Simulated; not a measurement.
Ge$_{4}$Ir in space group P3_121 (No. 152; Ge on 3a, Ge on 3a, Ge on 6c, Ir on 3b) under volume change, DFT-PBEsol with PAW potentials, shape and atoms relaxed at each volume.

```csv
V (Å³/atom),E − E(relaxed) (meV/atom),P (GPa)
15.733,64.6,14.59
16.252,___,___
16.770,6.3,4.04
17.289,0.0,0.00
17.808,5.7,-3.39
18.326,21.3,-6.21
18.845,___,___
```

Some entries are withheld; supply them.


- 18.845, E − E(relaxed) (meV/atom): 45.3
- 18.845, P (GPa): -8.54
- 16.252, E − E(relaxed) (meV/atom): 27.0
- 16.252, P (GPa): 8.86

What does a third-order Birch–Murnaghan fit give for V₀, B₀ and B′?

V₀ = 17.29 Å³/atom, B₀ = 123 GPa, B′ = 4.9.

The first step of the workflow began from a Materials Project structure, measured or hypothetical; the Crystallography Open Database copy checked does not list it. Whether it is the stable phase at ambient conditions was not checked. The cell was relaxed with PBEsol under the symmetry of its start; whether a distortion lowers the energy is not shown. No spin polarisation was allowed. Spin–orbit coupling is left out wherever it is not named.

Potentials: the later of the program's two PAW sets.
